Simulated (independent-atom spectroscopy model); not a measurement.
X-ray reflectivity of Bi₂Se₃ / B₄C / SiO₂

Model calculation of the specular X-ray reflectivity by Parratt recursion with Névot-Croce roughness and Henke factors; no beam divergence or background; θ is the grazing angle of incidence, not 2θ. Photon energy 8047.8 eV; layers from the top.

| layer | density (g/cm³) | thickness (nm) | roughness of its top (nm) |
| --- | --- | --- | --- |
| Bi₂Se₃ | 5.89 | 10.1 | 0.63 |
| B₄C | 2.36 | 2.03 | 0.33 |
| SiO₂ | 2.2 | substrate | 0.49 |

```csv
θ (°),log₁₀ R
0.1,-0.03
0.15,-0.04
0.2,-0.07
0.25,-0.20
0.3,-0.37
0.35,-0.62
0.4,-0.98
0.45,-1.48
0.5,-2.18
0.55,-2.75
0.6,-2.45
0.65,-2.29
0.7,-2.30
0.75,-2.43
0.8,-2.69
0.85,-3.10
0.9,-3.77
0.95,-4.16
1,-3.64
1.05,-3.39
1.1,-3.33
1.15,-3.40
1.2,-3.58
1.25,-3.91
1.3,-4.51
1.35,-6.01
1.4,-4.83
1.45,-4.36
1.5,-4.19
1.55,-4.18
1.6,-4.29
1.65,-4.53
1.7,-4.94
1.75,-5.74
1.8,-6.05
1.85,-5.30
1.9,-5.01
1.95,-4.92
2,-4.95
2.05,-5.10
```

The reflectivity stays below one half from 0.3° on. Away from its ends the grid shows 4 minima deeper than 0.02 in log₁₀ R, and log₁₀ R is -5.1 at 2.05°.
